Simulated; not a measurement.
ZrB₂:
```
CELL_PARAMETERS angstrom
      3.15486     0.00000     0.00000
     -1.57743     2.73219     0.00000
      0.00000     0.00000     3.50704
ATOMIC_POSITIONS crystal
  Zr 0.00000 0.00000 0.00000
  B  0.33333 0.66667 0.50000
  B  0.66667 0.33333 0.50000
```

Relaxed with PBEsol. Special points in fractions of this cell's reciprocal vectors: Γ (0.000, 0.000, 0.000); M (0.500, 0.000, 0.000); K (0.333, 0.333, 0.000); A (0.000, 0.000, 0.500); L (0.500, 0.000, 0.500); H (0.333, 0.333, 0.500).

List the band energies nearest the Fermi level at these points for plane-wave PAW PBEsol with spin–orbit coupling.

In eV from the Fermi level; about four levels below and three above (degenerate sets whole), none deeper than 8.9 eV; points with the same levels are listed once.

```
k                    below                above
-  -----------------------  -------------------
Γ  -2.60 -2.60 -2.24 -2.24  3.49 3.49 3.55 3.55
M  -3.00 -3.00 -2.71 -2.71  2.35 2.35 2.40 2.40
K  -2.44 -2.44 -2.42 -2.42  1.62 1.62 1.67 1.67
A  -0.90 -0.90 -0.90 -0.90  0.33 0.33 0.36 0.36
L  -4.14 -4.14 -1.89 -1.89  3.90 3.90 4.22 4.22
H  -2.68 -2.68 -2.56 -2.56  4.25 4.25 6.25 6.25
```

Space group P6/mmm. The PBEsol relaxation kept the symmetry of its start. The run is not spin-polarised.

Potentials: the earlier of the program's two PAW sets. The files were generated under PBE; for other functionals the program regenerates the frozen cores, and for LDA and PBEsol the local potential too.
